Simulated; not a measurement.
Profile along the Ti–C line in TiC (rock salt)

TiC (rock salt)

```
TiC
1.0
    0.00000     2.14662     2.14662
    2.14662     0.00000     2.14662
    2.14662     2.14662     0.00000
Ti C
1 1
Direct
  0.00000   0.00000   0.00000
  0.50000   0.50000   0.50000
```

Fields along a shortest Ti–C line of a {100} plane (2.15 Å), from Ti to C, interpolated on the slice's grid (step about 0.2 Å). Computed with PBEsol (plane waves to 420 eV, PAW, scalar-relativistic). k mesh 19×19×19. Inside the PAW spheres the values are not all-electron values, and peaks at nuclei hang on which shells count as valence. The relaxation of TiC began in Pnma and ended in this group. TiC is run without spin polarisation. TiC was relaxed with its symmetry unable to fall.

```
distance from Ti (Å)  valence electron density (e/Å³)  electron localisation function
--------------------  -------------------------------  ------------------------------
0.00                                            10.12                               x
0.21                                             9.56                               x
0.43                                             6.80                            0.58
0.65                                             2.93                            0.65
0.86                                             0.88                            0.31
1.07                                             0.53                            0.28
1.29                                             0.67                            0.68
1.51                                             1.07                            0.78
1.72                                             1.56                            0.59
1.94                                             1.73                               x
2.15                                             1.66                               x
```

x: too close to a nucleus for the ELF to mean much.

Density on the Ti–C line (2.15 Å) at its midpoint: 0.53 e/Å³. ELF at that point: 0.28.
